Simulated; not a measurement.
PbI$_{2}$ in space group R-3m (No. 166; Pearson symbol hR9), DFT-LDA with PAW potentials. The conduction-band minimum lies at T, with 1 equivalent valley. Second derivatives d²E/dk² of the lowest band at one valley (eV·Å²), along Cartesian directions:

```json
[
 {"direction": "[100]", "d²E/dk²": "36.57"},
 {"direction": "[010]", "d²E/dk²": "36.57"},
 {"direction": "[001]", "d²E/dk²": "7.938"},
 {"direction": "[110]", "d²E/dk²": "36.57"},
 {"direction": "[101]", "d²E/dk²": "22.25"},
 {"direction": "[011]", "d²E/dk²": "22.26"}
]
```

Find the principal effective masses, the density-of-states mass and the conductivity mass.

Off-diagonal terms follow from H_xy = H[110] − (H_xx + H_yy)/2, and m*/mₑ = 7.620 eV·Å² over each eigenvalue: 0.21, 0.21, 0.96. One valley's DOS mass (m₁m₂m₃)^(1/3) = 0.35, conductivity mass 3/(Σ 1/mᵢ) = 0.28 mₑ.

What effective density of states Nc follows at 300 K for parabolic valleys?

Nc = 2.509e19 × 1 × (0.35)^(3/2) ≈ 5.2e18 cm⁻³.

The workflow started from a Materials Project entry (that database holds measured and hypothetical structures alike); the Crystallography Open Database files this formula in space group No. 166, but the cells were not matched. It is not the phase usual at ambient conditions (space group No. 164). The cell was relaxed with LDA under the symmetry of its start; whether a distortion lowers the energy is not shown. A crystal of weakly bound layers computed without a dispersion correction: the cell and the soft elastic constants depend strongly on that. Scalar-relativistic: spin–orbit coupling is off unless named, which matters more the heavier the elements.

Potentials: the later of the program's two PAW sets.

Edges and masses are those of Kohn–Sham bands, whose gap is no quasiparticle gap.
